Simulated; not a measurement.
## CaHg (Pm-3m), two-dimensional strain map

Level of theory: DFT r2SCAN, scalar-relativistic, plane waves, PAW. The runs took a 500 eV cutoff, a Γ-centred 12×12×12 mesh and Gaussian smearing (0.15 eV). Spin–orbit coupling is left out, which can shift energies with elements as heavy as these. No spin polarisation. Energies are free energies at this smearing, counted from the undisturbed cell; pressure is positive in compression.

Reference structure (as given, not relaxed at this level; it stands at 0.0 GPa, and it needn't be the usual structure):

```
Ca Hg
1.0
     3.75465    0.00000    0.00000
     0.00000    3.75465    0.00000
     0.00000    0.00000    3.75465
Ca Hg
1 1
Direct
  0.00000 0.00000 0.00000
  0.50000 0.50000 0.50000
```

The cell is strained by p along both x and y and by q along z, fractional coordinates fixed. Points are written (p, q).

Energy above the undisturbed cell in meV/atom (a dash: not computed):

```csv
p \ q,-0.080,0.000,0.080
-0.080,270.6,122.4,66.1
0.000,41.3,0.0,26.1
0.080,68.4,80.3,–
```

Pressure in GPa:

| p \ q | -0.080 | 0.000 | 0.080 |
| --- | --- | --- | --- |
| -0.080 | 18.8 | 10.4 | 4.6 |
| 0.000 | 4.3 | 0.0 | -2.6 |
| 0.080 | -2.3 | -4.4 | – |

Cost: 8 of the runs behind this (r2SCAN single point; inputs of 2 atoms) needed 8.9 to 20 s of wall time each (median 18 s), on one thread (processor not recorded). Launch command: `dft run input.yaml --threads 1 --pin off --max-ram 1228MiB --backend cpu --events-out ev --progress --plain --runs-dir out`. The program was a development build.
